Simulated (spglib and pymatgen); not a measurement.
Simulated powder pattern, Cu Kα, λ = 1.54184 Å (kinematic, ideal powder, no thermal factors, no anomalous dispersion; the 14 strongest lines at most, above 1 %, up to 2θ = 90°):

```tsv
2θ (°)	I/Imax (%)
23.56	11
27.26	100
38.94	79
46.01	6.5
48.19	29
56.25	14
61.82	2.9
63.61	38
70.52	28
75.52	2.3
83.62	9.1
88.40	2.5
89.99	20
```

### Question
Which structure gives this pattern?
A. PbI2, P6₃mc (No. 186), a = b = 4.6178 Å, c = 14.5512 Å, α = β = 90.00°, γ = 120.00°
B. PbS, Cmcm (No. 63), a = 4.1599 Å, b = 11.9826 Å, c = 4.2793 Å, α = β = γ = 90.00°
C. TePb, Fm-3m (No. 225), a = b = c = 6.5418 Å, α = β = γ = 90.00°
D. MgTe, F-43m (No. 216), a = b = c = 6.4640 Å, α = β = γ = 90.00°

### Answer
C, TePb, Fm-3m (No. 225), a = b = c = 6.5418 Å, α = β = γ = 90.00°

Other candidates: MgTe, DFT-relaxed, Materials Project mp-13033; PbS, DFT-relaxed, Materials Project mp-1018115; PbI2, DFT-relaxed, Materials Project mp-567503.

Structure: Materials Project mp-19717, relaxed with DFT. Worked out with spglib and pymatgen to 0.01 Å.
